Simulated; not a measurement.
A plane-wave DFT run (scalar-relativistic PAW potentials unless the input names others): input and command.

```yaml
crystal:
  lattice:
    - [7.2703677626, 0.0, 0.0]
    - [0.0, 7.2703677626, 0.0]
    - [0.0, 0.0, 7.2703677626]
  atoms:
    - { symbol: Cs, position: [0.0, 0.0, 0.0] }
    - { symbol: Rb, position: [0.0, 0.5, 0.5] }
    - { symbol: Rb, position: [0.5, 0.0, 0.5] }
    - { symbol: Rb, position: [0.5, 0.5, 0.0] }
basis:
  ecutwfc: 420
kpoints:
  mp_grid: { grid: [6, 6, 6] }
hamiltonian:
  xc: pbe
  pseudopotentials: { kind: nc }
scf:
  occupations: { method: gaussian, width: 0.1 }
  max_iter: 60
output:
  forces: true
  eigenvalues: true
  stress: true
magnetization:
  spin_polarized: true
  spin_orbit: true
```

```bash
dft run input.yaml --threads 1 --pin off --max-ram 1331MiB --backend cpu --events-out ev --progress --plain --runs-dir out
```

Problem. What is wrong with this input?

Solution. The program refuses it, because of spin-orbit coupling on scalar files and without noncollinear: true (magnetization: not typed → {"spin_polarized": true, "spin_orbit": true}; hamiltonian.pseudopotentials: not typed → {"kind": "nc"}). Without those keys it is accepted.

Abridged log:
```
Error: 2 input errors — fix all and re-run
  1. inconsistent input (magnetization.spin_orbit, magnetization.noncollinear): true requires noncollinear: true — spin–orbit coupling acts on 2-spinor wavefunctions; set both flags
  2. inconsistent input (magnetization.spin_orbit, hamiltonian.pseudopotentials.kind): true requires a fully-relativistic hamiltonian.pseudopotentials.kind (nc_fr or paw_fr), or kind: all_electron without datasets and paw, which then solves Dirac's equation on LAPW. paw_fr resolves this project's PAW files (source: dft) by j as it reads them
```